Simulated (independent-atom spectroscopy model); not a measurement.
## BaSm₂NiO₅: electron backscattering and penetration

Material: BaSm₂NiO₅, density 7.41 g/cm³ (from a cell in the Crystallography Open Database). Monte Carlo simulation with 6000 electron tracks, free-atom Dirac elastic cross sections and the Joy-Luo stopping power; no straggling, secondaries or channelling.

Input settings:

```yaml
task: "sem"
elements: ["Ba", "Sm", "Ni", "O"]
counts: [1, 2, 1, 5]
density: 7.41   # g/cm^3
beam_energy: [15, 30, 50]   # keV
tilt: 0   # deg
```

Beam tilt 0° from the normal.

```
beam (keV)  backscatter coefficient  mean exit energy / beam energy  depth holding 99 % of tracks (nm)  median deposition depth (nm)  radius holding 90 % of exits (nm)
        15                     0.36                            0.73                                800                           240                                420
        30                     0.38                            0.73                               2400                           720                               1300
        50                     0.38                            0.73                               5600                          1700                               3200
```

Run: 3.4 s of CPU time on 1 thread of Intel(R) Xeon(R) Processor @ 2.60GHz (shared host), peak memory 0.87 GiB.
